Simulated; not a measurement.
## Structure search for Cs2InPd

All numbers below come from an electronic-structure code, DFT PBE, scalar-relativistic, plane waves, PAW. Settings: cutoff 420 eV, Γ-centred meshes spaced at most about 0.3 Å⁻¹, and about 0.25 Å⁻¹ or finer for metals (2π included), Gaussian smearing. No spin polarisation.

Energies over the elements count from the elements' standard structures at the same level, with no fitted energy shifts.

Temperature and zero-point effects are left out. Larger cells and other orderings weren't all tried, so the list isn't exhaustive. The k mesh leaves some 4 meV/atom of noise in the energy of each metallic cell.

Invented guesses were relaxed alike, and ends that match in structure were merged. ΔE counts from the first row. Coordination counts all near atoms (those within 1.25 times the shortest distance at each site; a plus sign parts nearer from farther groups; a slash parts the counts of unlike sites). The ends were matched against large subsets of the Crystallography Open Database and the Materials Project, so a missing match doesn't prove that a structure is unreported.

```tsv
#	reached from	type and space group	atoms	Å³/atom	coordination	ΔE (meV/atom)	gap on mesh (eV)	in databases
1	NaCrS2 type (P-3m1)	P-3m1 (No. 164)	4	46.8	Cs 9, In 2, Pd 2	0	0.00	no match
2	random cell	P4mm (No. 99)	4	61.9	Cs 1+1/4+4, In 1, Pd 1+1	270	0.00	no match
3	PrGdZn2 type (P4/mmm)	P4/mmm (No. 123)	4	41.7	Cs 13, In 14, Pd 8+6	377	0.00	no match
4	Ce2InAg type (P4/mmm)	P4/mmm (No. 123)	4	41.7	Cs 8+4, In 4+8, Pd 12	379	0.00	no match
5	SnTe2Pb type (P4/mmm)	P4/mmm (No. 123)	4	51.4	Cs 6, In 6, Pd 6	602	0.00	no match
6	random cell	Fd-3m (No. 227)	8	82.0	Cs 2, In 20+6, Pd 4	696	0.00	no match
```

The lowest: Space group P-3m1 (No. 164), trigonal, a = 6.400 Å, c = 5.272 Å. Cs has 3 Pd at 3.80 Å, 3 In at 4.08 Å, 3 Cs at 4.11 Å, 5 Cs at 5.07–5.27 Å and 3 In at 5.11 Å; In has 2 Pd at 2.64 Å and 6 Cs at 4.08 Å; Pd is surrounded by 2 In at 2.64 Å and 6 Cs at 3.80 Å. Its energy over the elements is −0.09 eV/atom. It lies below the elements, which doesn't yet make it stable against other compounds or structures. An observed structure of this formula, if there is one, may be missing.

```yaml
crystal:
  lattice:
    - [6.40035, 0.00000, 0.00000]
    - [-3.20018, 5.54287, 0.00000]
    - [0.00000, 0.00000, 5.27248]
  atoms:
    - { symbol: Cs, position: [0.33333, 0.66667, 0.82934] }
    - { symbol: Cs, position: [0.66667, 0.33333, 0.17066] }
    - { symbol: In, position: [0.00000, 0.00000, 0.50000] }
    - { symbol: Pd, position: [0.00000, 0.00000, 0.00000] }
```

The second: Space group P4mm (No. 99), tetragonal, a = 5.075 Å, c = 9.615 Å. Cs on its first site is surrounded by 1 Pd at 3.17 Å, 1 In at 3.86 Å and 8 Cs at 5.08–5.24 Å; Cs on its second site is surrounded by 4 Pd at 3.65 Å, 4 In at 4.08 Å and 8 Cs at 5.08–5.24 Å; In has 1 Pd at 2.58 Å and 5 Cs at 3.86–4.08 Å; Pd is surrounded by 1 In at 2.58 Å, 1 Cs at 3.17 Å and 4 Cs at 3.65 Å. Counting all near atoms, the first has Cs 9, In 2, Pd 2 and the second has Cs 1+1/4+4, In 1, Pd 1+1. Cells relaxed within their symmetry can be saddle points.

Space group P4mm (No. 99). a = 5.075 Å, b = 5.075 Å, c = 9.615 Å, α = 90.00°, β = 90.00°, γ = 90.00°
```
atom  site  symmetry       x       y       z
  Cs    1a       4mm  0.0000  0.0000  0.9057
  Cs    1b       4mm  0.5000  0.5000  0.5090
  In    1a       4mm  0.0000  0.0000  0.3072
  Pd    1a       4mm  0.0000  0.0000  0.5756
```

Some types were kept out of the candidates beforehand, so the set may lack a known form.
